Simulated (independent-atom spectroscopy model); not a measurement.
X-ray reflectivity of Sn / WS₂ / SiC

Model calculation of the specular X-ray reflectivity by Parratt recursion with Névot-Croce roughness and Henke factors; no beam divergence or background; θ is the grazing angle of incidence, not 2θ. Photon energy 8047.8 eV; layers from the top.

```
layer  density (g/cm³)  thickness (nm)  roughness of its top (nm)
   Sn             6.39            7.31                       0.86
  WS₂             6.89            19.3                       0.24
  SiC             3.21       substrate                       0.87
```

```
θ (°)  log₁₀ R
 0.09    -0.03
 0.13    -0.04
 0.17    -0.06
 0.21    -0.08
 0.25    -0.10
 0.29    -0.15
 0.33    -0.28
 0.37    -0.97
 0.41    -1.09
 0.45    -1.51
 0.49    -1.92
 0.53    -1.65
 0.57    -2.01
 0.61    -2.55
 0.65    -2.23
 0.69    -2.32
 0.73    -2.92
 0.77    -3.08
 0.81    -2.81
 0.85    -3.06
 0.89    -3.82
 0.93    -3.51
 0.97    -3.32
 1.01    -3.63
 1.05    -4.20
 1.09    -3.81
 1.13    -3.69
 1.17    -4.00
 1.21    -4.54
 1.25    -4.31
 1.29    -4.21
 1.33    -4.54
 1.37    -5.32
 1.41    -5.07
 1.45    -4.91
 1.49    -5.32
 1.53    -6.10
 1.57    -5.38
 1.61    -5.24
 1.65    -5.53
```

The reflectivity stays below one half from 0.37° on. Away from its ends the grid shows 8 minima deeper than 0.02 in log₁₀ R, and log₁₀ R is -5.5 at 1.65°.
